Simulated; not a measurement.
CdSeS3: balancing the decomposition

All numbers below come from DFT PBE, scalar-relativistic, plane waves, PAW. All cells share a 420 eV cutoff and Γ-centred k meshes spaced at most about 0.3 Å⁻¹ (about 0.25 or finer for metals, 2π included). No spin polarisation.

Energies over the elements count from the elements' standard structures at the same level, with no fitted energy shifts.

These are static total energies at zero pressure. The reference forms of S and Se are held partly by dispersion forces, which this level lacks.

A trial structure of CdSeS3 (reached from: Ag3SI type (R32); relaxed: space group R32 (No. 155), a = 6.494 Å, c = 9.496 Å) has a formation energy of 0.264 eV/atom. At its composition the lowest mixture among the elements and 6 reference phases computed alike (others may be missing) consists of these:

| phase | source | ΔE_f (eV/atom) |
| --- | --- | --- |
| Se (solid) | element | 0.000 |
| S (solid) | element | -0.001 |
| CdS (P6_3mc) | COD | -0.660 |

The lowest database cell of S (-0.001) lies slightly below the reference, hence the non-zero entry.

Question: Write the balanced decomposition and find its energy per atom, per formula unit and per mole of formula units.

Answer: Balancing Cd, Se and S gives CdSeS3 → Se + 2 S + CdS. The left side holds 5 atoms, and the products take 1/5 (Se), 2/5 (S) and 2/5 (CdS) of them. The mixture therefore lies at 1/5 × (0.000) + 2/5 × (-0.001) + 2/5 × (-0.660) = -0.264 eV/atom. The reaction energy is -0.264 − (0.264) = -0.528 eV/atom. Times 5 atoms that is -2.640 eV per CdSeS3, and times 96.485 it is -255 kJ per mole of CdSeS3. Decomposition is downhill, so the trial structure is unstable against this mixture.
